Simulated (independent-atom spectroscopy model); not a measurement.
**Data sheet for Ca₃WO₆ from an independent-atom model**

Density 4.967 g/cm³ (from a DFT-relaxed cell); formula mass 400 g/mol; mass fractions Ca 30.0 %, W 46.0 %, O 24.0 %.

**Core-loss edges.** Simulated for a thin specimen: atoms × partial cross section (first Born approximation, Dirac-Hartree-Slater continuum), single scattering, no white lines or giant resonances. Listed are K, p, d and f edges from 35 to 3200 eV; where a pair is split by more than 0.35 of the window only the lower edge is given, and overlap of windows is ignored.

Conditions: 200 keV beam, collection semi-angle 10 mrad, window 100 eV.

| edge (eV) | assignment | relative intensity | cross section (b) |
| --- | --- | --- | --- |
| 37 | W O2,3 | 100.0 | 129000 |
| 244 | W N4,5 | 2.5 | 3290 |
| 346 | Ca L2,3 | 25.8 | 11100 |
| 424 | W N3 | 0.75 | 970 |
| 532 | O K | 6.1 | 1320 |
| 1809 | W M5 | 0.15 | 188 |
| 2281 | W M3 | 0.026 | 34.1 |

**X-ray optical constants.** Calculated from Henke scattering factors for independent atoms, n = 1 − δ + iβ; rough below about 100 eV and near edges. The attenuation length counts photoabsorption alone, and no critical angle is given where β exceeds 0.3 δ.

| hν (eV) | δ | β | attenuation length (μm) | critical angle (°) |
| --- | --- | --- | --- | --- |
| 183.3 | 1.217e-02 | 4.725e-03 | 0.114 | – |
| 277 | 5.355e-03 | 2.124e-03 | 0.168 | – |
| 632 | 1.696e-03 | 9.292e-04 | 0.168 | – |
| 823 | 1.138e-03 | 4.037e-04 | 0.297 | – |
| 1486.7 | 3.571e-04 | 5.653e-05 | 1.17 | 1.53 |
| 2984.3 | 9.849e-05 | 1.704e-05 | 1.94 | 0.804 |
| 15000 | 4.154e-06 | 2.282e-07 | 28.8 | 0.165 |
| 15700 | 3.798e-06 | 1.933e-07 | 32.5 | 0.158 |
| 17479.3 | 3.072e-06 | 1.304e-07 | 43.3 | 0.142 |
| 22162.9 | 1.912e-06 | 5.419e-08 | 82.2 | 0.112 |

The total electron density is 1.36 per Å³.

**Photoelectron survey.** Simulated survey. Each area is atoms × Dirac-Hartree-Slater cross section × dipole angular factor (unpolarised light) × TPP-2M mean free path, with flat transmission and tabulated elemental binding energies, so there are no chemical shifts. The TPP-2M gap parameter is set to 0, which shortens the paths if the solid is an insulator. At this photon energy non-dipole terms are ignored and TPP-2M is extrapolated. Listed are full shells bound by more than 14 eV, with kinetic energy above 150 eV and area above 1 % of the strongest (a doublet is listed only if both partners pass the cuts on binding and kinetic energy, and then whole if its stronger partner passes 1 %); Auger lines and the 2s levels of N, O and F are left out, and shallow levels are bands in real solids.

Conditions: photon energy 5414.7 eV, 45° between source and analyser.

| binding energy (eV) | assignment | relative intensity |
| --- | --- | --- |
| 25.4 | Ca 3p | 1.5 |
| 31.4 | W 4f7/2 | 2.7 |
| 33.6 | W 4f5/2 | 2.2 |
| 36.8 | W 5p3/2 | 3.4 |
| 44.3 | Ca 3s | 2.6 |
| 45.3 | W 5p1/2 | 2.0 |
| 75.6 | W 5s | 1.9 |
| 243.5 | W 4d5/2 | 20.7 |
| 255.9 | W 4d3/2 | 15.1 |
| 346.2 | Ca 2p3/2 | 8.3 |
| 349.7 | Ca 2p1/2 | 4.4 |
| 423.6 | W 4p3/2 | 22.1 |
| 438.4 | Ca 2s | 18.6 |
| 490.4 | W 4p1/2 | 12.1 |
| 532.0 | O 1s | 17.6 |
| 594.1 | W 4s | 9.5 |
| 1809.0 | W 3d5/2 | 87.3 |
| 1872.0 | W 3d3/2 | 62.8 |
| 2281.0 | W 3p3/2 | 67.4 |
| 2575.0 | W 3p1/2 | 32.7 |
| 2820.0 | W 3s | 20.6 |
| 4038.5 | Ca 1s | 100.0 |

**Electron mean free paths.** Computed with TPP-2M (inelastic) and free-atom Dirac partial waves (elastic, transport); the effective attenuation length for overlayers is L = λ(1 − 0.738 ω) with albedo ω = λ/(λ + λ_tr). The TPP-2M gap parameter is set to 0, which shortens the paths if the solid is an insulator. Both formulas are extrapolated above 2 keV.

TPP-2M valence count per formula unit: 48; free-electron plasmon energy 22.2 eV.

```csv
energy (eV),inelastic λ (nm),elastic (nm),transport (nm),albedo,attenuation length (nm)
200,0.668,0.387,1.35,0.332,0.505
300,0.845,0.496,2.06,0.291,0.663
700,1.51,0.833,5.14,0.227,1.25
1000,1.96,1.04,7.85,0.200,1.67
1200,2.26,1.17,9.91,0.186,1.95
1860,3.18,1.57,17.5,0.154,2.82
2060,3.45,1.69,20.1,0.147,3.08
3000,4.68,2.20,33.8,0.122,4.26
```
